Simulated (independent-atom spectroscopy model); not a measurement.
Simulated: specular X-ray reflectivity by Parratt recursion with Névot-Croce roughness and Henke factors; no beam divergence or background; θ is the grazing angle of incidence, not 2θ. Photon energy 10000 eV (λ = 1.2398 Å).

Problem. A film of Ta lies on SiC (density 3.21 g/cm³, roughness 0.54 nm). What thickness, density and surface roughness give this curve?

| θ (°) | log₁₀ R |
| --- | --- |
| 0.08 | -0.03 |
| 0.11 | -0.04 |
| 0.14 | -0.06 |
| 0.17 | -0.07 |
| 0.2 | -0.09 |
| 0.23 | -0.10 |
| 0.26 | -0.13 |
| 0.29 | -0.16 |
| 0.32 | -0.20 |
| 0.35 | -0.27 |
| 0.38 | -0.40 |
| 0.41 | -0.67 |
| 0.44 | -0.86 |
| 0.47 | -1.15 |
| 0.5 | -1.39 |
| 0.53 | -1.34 |
| 0.56 | -1.58 |
| 0.59 | -1.97 |
| 0.62 | -1.82 |
| 0.65 | -1.79 |
| 0.68 | -2.11 |
| 0.71 | -2.48 |
| 0.74 | -2.22 |
| 0.77 | -2.15 |
| 0.8 | -2.43 |
| 0.83 | -2.91 |
| 0.86 | -2.67 |
| 0.89 | -2.48 |
| 0.92 | -2.64 |
| 0.95 | -3.12 |
| 0.98 | -3.19 |
| 1.01 | -2.85 |
| 1.04 | -2.84 |
| 1.07 | -3.17 |
| 1.1 | -3.65 |
| 1.13 | -3.32 |
| 1.16 | -3.12 |
| 1.19 | -3.24 |
| 1.22 | -3.70 |
| 1.25 | -3.90 |
| 1.28 | -3.51 |
| 1.31 | -3.42 |
| 1.34 | -3.66 |
| 1.37 | -4.18 |
| 1.4 | -4.05 |
| 1.43 | -3.74 |
| 1.46 | -3.76 |
| 1.49 | -4.09 |
| 1.52 | -4.54 |
| 1.55 | -4.22 |
| 1.58 | -4.01 |
| 1.61 | -4.10 |
| 1.64 | -4.51 |
| 1.67 | -4.79 |
| 1.7 | -4.43 |
| 1.73 | -4.30 |
| 1.76 | -4.46 |
| 1.79 | -4.91 |
| 1.82 | -4.99 |
| 1.85 | -4.66 |

Solution. The curve was made with thickness 24.2 nm, density 16.34 g/cm³ and roughness 0.45 nm. In a fit the fringe spacing fixes the thickness, the fringe contrast, and the critical angle where the film's is the higher one, the density, and the decay at high angle the roughness. Three successive clear minima on this grid, from 1.52° to 1.82°, give λ/(2Δsin θ) ≈ 24 nm without a refraction correction.
